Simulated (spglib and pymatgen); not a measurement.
## HRh: a form to analyse

Space group Fm-3m (No. 225); a = 4.025 Å, b = 4.025 Å, c = 4.025 Å, α = 90.00°, β = 90.00°, γ = 90.00°

| atom | site | symmetry | x | y | z |
|---|---|---|---|---|---|
| H | 4b | m-3m | 0.5000 | 0.5000 | 0.5000 |
| Rh | 4a | m-3m | 0.0000 | 0.0000 | 0.0000 |

**Question.** Which lines does a powder of this crystal give with Ag Kα radiation (λ = 0.560885 Å)?

**Answer.** Simulated powder pattern, Ag Kα, λ = 0.560885 Å (kinematic, ideal powder, no thermal factors, no anomalous dispersion; the 30 strongest lines at most, above 1 %, up to 2θ = 30°):

| 2θ (°) | d (Å) | I/Imax (%) | hkl |
|---|---|---|---|
| 13.86 | 2.324 | 100 | (111) |
| 16.02 | 2.012 | 53 | (200) |
| 22.73 | 1.423 | 37 | (220) |
| 26.72 | 1.214 | 43 | (311) |
| 27.93 | 1.162 | 13 | (222) |

Structure: Materials Project mp-24722, relaxed with DFT. By spglib and pymatgen, symprec 0.01 Å.
